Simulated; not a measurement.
# YN (rock salt), frozen-phonon scan

Starting cell, YN (rock salt):

```
CELL_PARAMETERS angstrom
      0.00000     4.85616     4.85616
      2.42808     0.00000     2.42808
      2.42808     2.42808     0.00000
ATOMIC_POSITIONS crystal
  Y  0.00000 0.00000 0.00000
  Y  0.50000 0.00000 0.00000
  N  0.25000 0.50000 0.50000
  N  0.75000 0.50000 0.50000
```

The atoms are displaced by Q × the pattern below (from a DFPT mode at L = (0.5, 0.0, 0.0), largest move 1; Q in Å), at fixed cell. It is one choice among 2 degenerate patterns. (q is in reciprocal vectors of the primitive cell; the cell shown is doubled to hold the pattern.)

```json
[
 {"atom": "N3", "x": "-0.285", "y": "0.520", "z": "-0.805"},
 {"atom": "N4", "x": "0.285", "y": "-0.520", "z": "0.805"}
]
```

Atoms not listed stay in place.

Computed with PBEsol (plane waves to 420 eV, PAW, scalar-relativistic). k mesh 6×12×12 (Γ-centred), Fermi-Dirac smearing 0.05 eV. Energies are smeared free energies. Stress and pressure are positive under compression. The relaxation of YN began in P3_121 and ended in this group. YN is run without spin polarisation. YN was relaxed with its symmetry unable to fall. ΔE is measured from the undisplaced structure.

```
Q (Å)   ΔE (meV/cell)  P (GPa)  −dE/dQ from forces (eV/Å)
------  -------------  -------  -------------------------
-0.100           75.2     0.64                      1.510
-0.083           52.2     0.44                      1.255
-0.067           33.4     0.28                      1.003
-0.050           18.8     0.16                      0.751
-0.033            8.3     0.07                      0.500
-0.017            2.1     0.02                      0.250
0.000             0.0     0.00                      0.000
0.017             2.1     0.02                     -0.250
0.033             8.3     0.07                     -0.500
0.050            18.8     0.16                     -0.751
0.067            33.4     0.28                     -1.003
0.083            52.2     0.44                     -1.255
0.100            75.2     0.64                     -1.510
```

Read from the data:

* **Energy at Q = 0.100 Å**: 75.2 meV/cell
* **Space group of the distorted cell**: P-1 (No. 2), lowered from Fm-3m
* **Symmetry of the curve**: even: the same for both signs
* **Shape of the curve**: a single well with its minimum at or next to zero displacement
* **Harmonic wavenumber from the curvature (finite differences)**: 381 cm⁻¹
* **Wavenumber by perturbation theory (DFPT in the primitive cell, on the equivalent 12×12×12 k mesh)**: 381 cm⁻¹

(For displaced atoms, the force is minus the slope of the energy, and its curvature is a force constant, which sets phonon frequencies.)
